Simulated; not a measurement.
Input:

Input:
```yaml
crystal:
  lattice:
    - [3.0751141168, 0.0, 0.0]
    - [-1.5375570584, 2.6631269447, 0.0]
    - [0.0, 0.0, 13.78425]
  atoms:
    - { symbol: In, position: [0.3333333333, 0.6666666667, 0.75], spin: 0.0 }
    - { symbol: In, position: [0.6666666667, 0.3333333333, 0.25], spin: 0.0 }
    - { symbol: Mo, position: [0.3333333333, 0.6666666667, 0.086], spin: 2.0 }
    - { symbol: Mo, position: [0.6666666667, 0.3333333333, 0.586], spin: 2.0 }
    - { symbol: Mo, position: [0.6666666667, 0.3333333333, 0.914], spin: 2.0 }
    - { symbol: Mo, position: [0.3333333333, 0.6666666667, 0.414], spin: 2.0 }
    - { symbol: N, position: [0.0, 0.0, 0.0], spin: 0.0 }
    - { symbol: N, position: [0.0, 0.0, 0.5], spin: 0.0 }
kpoints:
  mp_grid: { grid: [9, 9, 2] }
basis: { xc_grid: 2 }
hamiltonian:
  xc: pbe
  pseudopotentials: { paw: { folder: ./paw }, kind: paw }
magnetization: { spin_polarized: true }
scf:
  occupations: { method: gaussian, width: 0.05 }
relax:
  f_tol: 0.02
  max_steps: 150
  cell: {}
output: { eigenvalues: true, populations: true }
```

Output (shortened):

```
Pseudopotential: In, paw, valence charge 13
Pseudopotential: Mo, paw, valence charge 14
Pseudopotential: N, paw, valence charge 5
Functional definition: PBE
Crystal: 8 atoms, lattice volume = 112.885 Å³
Basis set: ecut = 420 eV, 2207 PW (Γ), exchange–correlation on 48×48×192 points (8 copies of the dense FFT grid, shifted against one another)
Bands: 60, of which v1, the nominal top of the filled ones, is band 46 counted from 1 (45 counted from 0)
Symmetry: 24 space group operations
Space group: P63/mmc (ITA 194), of the structure as read, at distance tolerance 4.8e-5 Å
k-points: 24 of 162
Starting moments: Σ|m| = 8 μB on 4 of 8 sites
Mixer restart at iter 1: flushing history
spin=Collinear: Kerker preconditioning applied to the charge; magnetization (m = ρ↑ − ρ↓) channel mixes plain (no charge-response kernel on spin).
WARN: the starting moments were not kept: the SCF closed with an absolute magnetisation of 2.0e-5 μB, where they sum to 8 μB in size (4 sites) …
SCF 1 converged in 12 iterations: F = -31787.624077 eV  dr2 = 3.76e-10
relax step   1: F+E_penalty+E_count = -31787.62407736 eV  Δ(F+E_penalty+E_count) = +0.000e0 eV  max|allowed force component| = 1.414e0 eV/Å  Δτ_max = 0.0000 Å  P = +4.242 GPa  Ω = 112.885 Å³  (12 SCF iters, dr2 threshold 1.00e-7 eV, accepted)
Crystal: 8 atoms, lattice volume = 122.335 Å³
Basis set: ecut = 420 eV, 2377 PW (Γ), exchange–correlation on 48×48×192 points (8 copies of the dense FFT grid, shifted against one another)
Starting moments: Σ|m| = 8 μB on 4 of 8 sites; this step starts from the density that it was given
spin=Collinear: Kerker preconditioning applied to the charge; magnetization (m = ρ↑ − ρ↓) channel mixes plain (no charge-response kernel on spin).
the starting moments were not kept: the SCF closed with an absolute magnetisation of 3.9e-4 μB, where they sum to 8 μB in size (4 sites) …
SCF 2 converged in 10 iterations: F = -31787.804430 eV  dr2 = 2.55e-8
relax step   2: F+E_penalty+E_count = -31787.80442975 eV  Δ(F+E_penalty+E_count) = -1.804e-1 eV  max|allowed force component| = 3.115e-2 eV/Å  Δτ_max = 0.1270 Å  P = -4.923 GPa  Ω = 122.335 Å³  energy of the carried Pulay correction = -6.951e-3 eV  (10 SCF …
Crystal: 8 atoms, lattice volume = 119.989 Å³
Basis set: ecut = 420 eV, 2363 PW (Γ), exchange–correlation on 48×48×192 points (8 copies of the dense FFT grid, shifted against one another)
spin=Collinear: Kerker preconditioning applied to the charge; magnetization (m = ρ↑ − ρ↓) channel mixes plain (no charge-response kernel on spin).
the starting moments were not kept: the SCF closed with an absolute magnetisation of 1.2e-4 μB, where they sum to 8 μB in size (4 sites) …
SCF 3 converged in 9 iterations: F = -31788.108468 eV  dr2 = 2.42e-9
relax step   3: F+E_penalty+E_count = -31788.10846780 eV  Δ(F+E_penalty+E_count) = -3.040e-1 eV  max|allowed force component| = 7.734e-2 eV/Å  Δτ_max = 0.0253 Å  P = +0.488 GPa  Ω = 119.989 Å³  energy of the carried Pulay correction = -5.277e-3 eV  (9 SCF …
Crystal: 8 atoms, lattice volume = 120.924 Å³
Basis set: ecut = 420 eV, 2419 PW (Γ), exchange–correlation on 48×48×192 points (8 copies of the dense FFT grid, shifted against one another)
spin=Collinear: Kerker preconditioning applied to the charge; magnetization (m = ρ↑ − ρ↓) channel mixes plain (no charge-response kernel on spin).
the starting moments were not kept: the SCF closed with an absolute magnetisation of 9.7e-5 μB, where they sum to 8 μB in size (4 sites) …
SCF 4 converged in 10 iterations: F = -31788.109912 eV  dr2 = 1.62e-9
relax step   4: F+E_penalty+E_count = -31788.10991217 eV  Δ(F+E_penalty+E_count) = -1.444e-3 eV  max|allowed force component| = 3.589e-1 eV/Å  Δτ_max = 0.0536 Å  P = +2.678 GPa  Ω = 120.924 Å³  energy of the carried Pulay correction = -5.948e-3 eV  (10 SCF …
Crystal: 8 atoms, lattice volume = 121.616 Å³
Basis set: ecut = 420 eV, 2457 PW (Γ), exchange–correlation on 48×48×192 points (8 copies of the dense FFT grid, shifted against one another)
spin=Collinear: Kerker preconditioning applied to the charge; magnetization (m = ρ↑ − ρ↓) channel mixes plain (no charge-response kernel on spin).
the starting moments were not kept: the SCF closed with an absolute magnetisation of 6.6e-4 μB, where they sum to 8 μB in size (4 sites) …
SCF 5 converged in 9 iterations: F = -31788.152634 eV  dr2 = 2.15e-9
relax step   5: F+E_penalty+E_count = -31788.15263420 eV  Δ(F+E_penalty+E_count) = -4.272e-2 eV  max|allowed force component| = 2.343e-1 eV/Å  Δτ_max = 0.0191 Å  P = +0.035 GPa  Ω = 121.616 Å³  energy of the carried Pulay correction = -6.441e-3 eV  (9 SCF …
Crystal: 8 atoms, lattice volume = 121.400 Å³
Basis set: ecut = 420 eV, 2387 PW (Γ), exchange–correlation on 48×48×192 points (8 copies of the dense FFT grid, shifted against one another)
spin=Collinear: Kerker preconditioning applied to the charge; magnetization (m = ρ↑ − ρ↓) channel mixes plain (no charge-response kernel on spin).
the starting moments were not kept: the SCF closed with an absolute magnetisation of 1.8e-4 μB, where they sum to 8 μB in size (4 sites) …
SCF 6 converged in 12 iterations: F = -31787.917904 eV  dr2 = 1.14e-9
relax step   6: F+E_penalty+E_count = -31787.91790361 eV  Δ(F+E_penalty+E_count) = +2.347e-1 eV  max|allowed force component| = 9.082e-1 eV/Å  Δτ_max = 0.0972 Å  P = -6.109 GPa  Ω = 121.400 Å³  energy of the carried Pulay correction = -6.287e-3 eV  (12 SCF …
Crystal: 8 atoms, lattice volume = 120.877 Å³
Basis set: ecut = 420 eV, 2409 PW (Γ), exchange–correlation on 48×48×192 points (8 copies of the dense FFT grid, shifted against one another)
spin=Collinear: Kerker preconditioning applied to the charge; magnetization (m = ρ↑ − ρ↓) channel mixes plain (no charge-response kernel on spin).
the starting moments were not kept: the SCF closed with an absolute magnetisation of 8.4e-7 μB, where they sum to 8 μB in size (4 sites) …
SCF 7 converged in 11 iterations: F = -31788.185007 eV  dr2 = 6.78e-12
relax step   7: F+E_penalty+E_count = -31788.18500750 eV  Δ(F+E_penalty+E_count) = -3.237e-2 eV  max|allowed force component| = 4.719e-2 eV/Å  Δτ_max = 0.0252 Å  P = -0.620 GPa  Ω = 120.877 Å³  energy of the carried Pulay correction = -5.915e-3 eV  (11 SCF iters, accepted)
Crystal: 8 atoms, lattice volume = 120.237 Å³
Basis set: ecut = 420 eV, 2373 PW (Γ), exchange–correlation on 48×48×192 points (8 copies of the dense FFT grid, shifted against one another)
spin=Collinear: Kerker preconditioning applied to the charge; magnetization (m = ρ↑ − ρ↓) channel mixes plain (no charge-response kernel on spin).
the starting moments were not kept: the SCF closed with an absolute magnetisation of 9.8e-5 μB, where they sum to 8 μB in size (4 sites) …
SCF 8 converged in 7 iterations: F = -31788.186237 eV  dr2 = 7.29e-9
relax step   8: F+E_penalty+E_count = -31788.18623678 eV  Δ(F+E_penalty+E_count) = -1.229e-3 eV  max|allowed force component| = 5.874e-2 eV/Å  Δτ_max = 0.0067 Å  P = -0.019 GPa  Ω = 120.237 Å³  energy of the carried Pulay correction = -5.456e-3 eV  (7 SCF …
Crystal: 8 atoms, lattice volume = 120.239 Å³
Basis set: ecut = 420 eV, 2397 PW (Γ), exchange–correlation on 48×48×192 points (8 copies of the dense FFT grid, shifted against one another)
spin=Collinear: Kerker preconditioning applied to the charge; magnetization (m = ρ↑ − ρ↓) channel mixes plain (no charge-response kernel on spin).
the starting moments were not kept: the SCF closed with an absolute magnetisation of 6.7e-5 μB, where they sum to 8 μB in size (4 sites) …
SCF 9 converged in 7 iterations: F = -31788.186894 eV  dr2 = 4.51e-8
relax step   9: F+E_penalty+E_count = -31788.18689430 eV  Δ(F+E_penalty+E_count) = -6.575e-4 eV  max|allowed force component| = 1.921e-2 eV/Å  Δτ_max = 0.0028 Å  P = +0.167 GPa  Ω = 120.239 Å³  energy of the carried Pulay correction = -5.458e-3 eV  (7 SCF …
Crystal: 8 atoms, lattice volume = 120.338 Å³
spin=Collinear: Resta preconditioning applied to the charge; magnetization (m = ρ↑ − ρ↓) channel mixes plain (no charge-response kernel on spin).
the starting moments were not kept: the SCF closed with an absolute magnetisation of 2.3e-5 μB, where they sum to 8 μB in size (4 sites) …
SCF 10 converged in 6 iterations: F = -31788.186960 eV  dr2 = 1.49e-8
relax step  10: F+E_penalty+E_count = -31788.18695956 eV  Δ(F+E_penalty+E_count) = -6.526e-5 eV  max|allowed force component| = 2.964e-3 eV/Å  Δτ_max = 0.0002 Å  P = -0.011 GPa  Ω = 120.338 Å³  energy of the carried Pulay correction = -5.528e-3 eV  (6 SCF …
Crystal: 8 atoms, lattice volume = 120.338 Å³
Basis set: ecut = 420 eV, 2397 PW (Γ), exchange–correlation on 48×48×180 points (8 copies of the dense FFT grid, shifted against one another)
spin=Collinear: Resta preconditioning applied to the charge; magnetization (m = ρ↑ − ρ↓) channel mixes plain (no charge-response kernel on spin).
the starting moments were not kept: the SCF closed with an absolute magnetisation of 1.4e-8 μB, where they sum to 8 μB in size (4 sites) …
SCF 11 converged in 9 iterations: F = -31788.196797 eV  dr2 = 1.84e-12
relax step  11: F+E_penalty+E_count = -31788.19679691 eV  Δ(F+E_penalty+E_count) = -9.837e-3 eV  max|allowed force component| = 3.124e-3 eV/Å  Δτ_max = 0.0000 Å  P = +0.087 GPa  Ω = 120.338 Å³  stress off target by 1.33e-1 GPa  SCF on the basis re-selected at …
Crystal: 8 atoms, lattice volume = 120.398 Å³
spin=Collinear: Kerker preconditioning applied to the charge; magnetization (m = ρ↑ − ρ↓) channel mixes plain (no charge-response kernel on spin).
the starting moments were not kept: the SCF closed with an absolute magnetisation of 1.6e-5 μB, where they sum to 8 μB in size (4 sites) …
SCF 12 converged in 7 iterations: F = -31788.196794 eV  dr2 = 9.32e-9
relax step  12: F+E_penalty+E_count = -31788.19679363 eV  Δ(F+E_penalty+E_count) = +3.281e-6 eV  max|allowed force component| = 1.015e-3 eV/Å  Δτ_max = 0.0002 Å  P = -0.004 GPa  Ω = 120.398 Å³  energy of the carried Pulay correction = -4.484e-5 eV  (7 SCF …
Crystal: 8 atoms, lattice volume = 120.398 Å³
spin=Collinear: Kerker preconditioning applied to the charge; magnetization (m = ρ↑ − ρ↓) channel mixes plain (no charge-response kernel on spin).
the starting moments were not kept: the SCF closed with an absolute magnetisation of 2.1e-7 μB, where they sum to 8 μB in size (4 sites) …
SCF 13 converged in 6 iterations: F = -31788.196830 eV  dr2 = 1.21e-12
relax step  13: F+E_penalty+E_count = -31788.19682977 eV  Δ(F+E_penalty+E_count) = -3.613e-5 eV  max|allowed force component| = 1.028e-3 eV/Å  Δτ_max = 0.0000 Å  P = -0.004 GPa  Ω = 120.398 Å³  stress off target by 4.57e-3 GPa  SCF on the basis re-selected at …
the relaxation's final electronic state is not compared with the one that a single-point calculation of its input finds at the relaxed geometry …
SCF converged after 6 iterations
Stability not checked: this state was not tested for a lower state beside it, because too few of the mixer's solves of this state at the end of the SCF gave a …
Magnetization:  0.0000 μB (46.0000 up, 46.0000 down)
Absolute magnetization: 0.0000 μB (∫|ρ↑−ρ↓|, with the PAW one-centre terms)
Spin contamination: 0.0000 ħ² per cell (⟨S²⟩ above its minimum at these occupations)
Per-site moments (μB) at R_I (Å): [(2.109459060073797e-9, 1.2364039403073062), (2.109458862945017e-9, 1.2364039403073064), (-1.821837327466724e-8, 0.8708215906600549), (-1.8218373355600132e-8, 0.8708215906600552), (-1.8218373329732378e-8, 0.8708215906600546), …
Free energy (F): -31788.196830 eV
Harris-Foulkes:  -31788.196830 eV  (|F-HF|=0.00e0)
Internal energy: -31788.190872 eV  (E = F + TS)
E sigma→0 (E₀):  -31788.193851 eV
Entropy (-TS):   -0.005958 eV (-0.745 meV/atom)
Fermi energy:    17.081677 eV
--- Per-component energies (eV) ---
  E_band       = -274.298968
  E_kinetic    = 2386.659578
  E_local      = -6201.504534  (includes V_loc(G=0)·N_el)
  E_nonlocal   = 1322.013763
  E_hartree    = 2330.201578
  E_xc         = -1109.138380
  E_vxc        = -1208.030270  (∫ρ·V_xc dr)
  E_paw        = -21522.657634  (= ΣΔE_a)
  E_vpaw       = -1233.843121  (= ΣTr[D̂ρ^β])
  E_aug_tail   = 0.002420  (compensation charges beyond the density's cutoff)
  E_ewald      = -8993.767662
  E_smearing   = -0.005958  (= −TS)
  E_closure    = 0.000000  (closes the sum)
  Σ components = -31788.196830   (vs F -31788.196830, Δ=0.00e0)
--- Forces (eV/Å), atoms counted from 1 ---
  atom   1  In     0.00000000     0.00000000     0.00000000
  atom   2  In     0.00000000     0.00000000     0.00000000
  atom   3  Mo     0.00000000     0.00000000     0.00102832
  atom   4  Mo     0.00000000     0.00000000     0.00102832
  atom   5  Mo     0.00000000     0.00000000    -0.00102832
  atom   6  Mo     0.00000000     0.00000000    -0.00102832
  atom   7  N      0.00000000     0.00000000     0.00000000
  atom   8  N      0.00000000     0.00000000     0.00000000
  max |Σ_I F_I| component: 3.70e-17 eV/Å
--- Stress (GPa, compression-positive) ---
       -0.004566       0.000000       0.000000
        0.000000      -0.004566       0.000000
        0.000000       0.000000      -0.002563
  P = ⅓ Tr σ = -0.0039 GPa (-0.039 kbar)
--- Band table (eV; the first three rows and the last of 48) ---
  k-point 0 ↑: bands = ["-44.4693", "-44.4692", "-44.2865", "-44.2864", "-18.8682", "-18.8659", "-18.5024", "-18.5024", "-18.5024", "-18.5024", "-18.3079", "-18.3079", "-18.3079", "-18.3079", "-18.0761", "-18.0734", "0.4012", "0.4176", "2.5204", "2.5287", …
  k-point 1 ↑: bands = ["-44.4692", "-44.4692", "-44.2865", "-44.2865", "-18.8670", "-18.8670", "-18.5024", "-18.5024", "-18.5024", "-18.5024", "-18.3079", "-18.3079", "-18.3079", "-18.3079", "-18.0747", "-18.0747", "0.4094", "0.4094", "2.5254", "2.5254", …
  k-point 2 ↑: bands = ["-44.4604", "-44.4603", "-44.2874", "-44.2873", "-18.8673", "-18.8654", "-18.5627", "-18.5624", "-18.5253", "-18.5252", "-18.3248", "-18.3245", "-18.3044", "-18.3043", "-18.0720", "-18.0697", "0.4605", "0.4709", "2.5061", "2.5066", …
  k-point 23 ↓: bands = ["-44.3395", "-44.3395", "-44.3395", "-44.3395", "-18.9241", "-18.9241", "-18.8439", "-18.8439", "-18.8436", "-18.8436", "-18.4375", "-18.4375", "-18.1893", "-18.1893", "-18.1892", "-18.1892", "0.7816", "0.7816", "2.6223", "2.6223", …
--- Relaxed structure (11 steps of the walk, 10 accepted, 2 SCFs on fresh bases) ---
  F+E_penalty+E_count = -31788.19682977 eV   max|allowed force component| = 1.028e-3 eV/Å   (the final SCF, on the basis selected at the relaxed cell)
  cell:  # Å, volume = 120.3982 Å³
    - [3.2212383638329816, 0.0, 0.0]
    - [-1.6106191819164908, 2.789674254724382, 0.0]
    - [0.0, 0.0, 13.398112209460956]
  atoms:
    - { symbol: In, position: [0.33333333333333337, 0.6666666666666667, 0.75] }
    - { symbol: In, position: [0.6666666666666666, 0.33333333333333337, 0.25] }
    - { symbol: Mo, position: [0.33333333333333337, 0.6666666666666667, 0.07455813821334001] }
    - { symbol: Mo, position: [0.6666666666666666, 0.33333333333333337, 0.5745581382133401] }
    - { symbol: Mo, position: [0.6666666666666666, 0.33333333333333337, 0.9254418617866602] }
    - { symbol: Mo, position: [0.33333333333333337, 0.6666666666666667, 0.42544186178665994] }
    - { symbol: N, position: [0.0, 0.0, 4.434183758555619e-19] }
    - { symbol: N, position: [0.0, 0.0, 0.5] }
--- Löwdin populations: 8 sites ---
  site symbol       q [e]    m [muB]
     0     In     13.2428     0.0000
     1     In     13.2428     0.0000
     2     Mo     13.5537     0.0000
     3     Mo     13.5537     0.0000
     4     Mo     13.5537     0.0000
     5     Mo     13.5537     0.0000
     6      N      5.5000     0.0000
     7      N      5.5000     0.0000
  spilling = 0.003257 (of n_electrons = 92.000000)
```

Cost: about 8 core-minutes (a rough figure) on shared cores.

Space group P6_3/mmc. The start of the workflow was typed in or built on a structure type; neither database checked (COD, Materials Project) lists it. Its standing as an ambient phase is unchecked. The cell was relaxed with PBE under the symmetry of its start; whether a distortion lowers the energy is not shown. The workflow began spin-polarised and lost its moments. Scalar-relativistic: spin–orbit coupling is off unless named, which matters more the heavier the elements.

Potentials: the earlier of the program's two PAW sets.

The program is a plane-wave DFT code.
